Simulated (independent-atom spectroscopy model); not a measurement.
# Angle-resolved photoemission from 28 nm Bi₂Se₃ on MgO

Simulated: angle-resolved photoelectron peak ratio of a uniform film on a substrate, with effective attenuation lengths from TPP-2M inelastic mean free paths (nominal band gaps) corrected for elastic scattering by the single-scattering albedo, Dirac-Hartree-Slater cross sections, magic-angle geometry in the dipole approximation. Angles are from the surface normal. Film Bi₂Se₃ (6.55 g/cm³) on MgO (3.58 g/cm³), photon energy 9251.7 eV, peaks Bi 3p3/2 (film) and Mg 1s (substrate).

Attenuation lengths: 8.51 nm for the film peak in the film, 10.8 nm for the substrate peak in the film and 12.8 nm in the substrate.

The ratio is R = R∞·[1 − exp(−d/(L_f cos θ))]/exp(−d/(L_s cos θ)), with L_f and L_s the first two lengths and R∞ = 1.942 the ratio of the bulk signals, which holds the third.

```
emission angle (°)  film/substrate ratio
                 0                  24.9
                10                  26.0
                20                  29.6
                30                  37.7
                40                  56.2
                45                  74.9
                50                   108
                55                   177
```
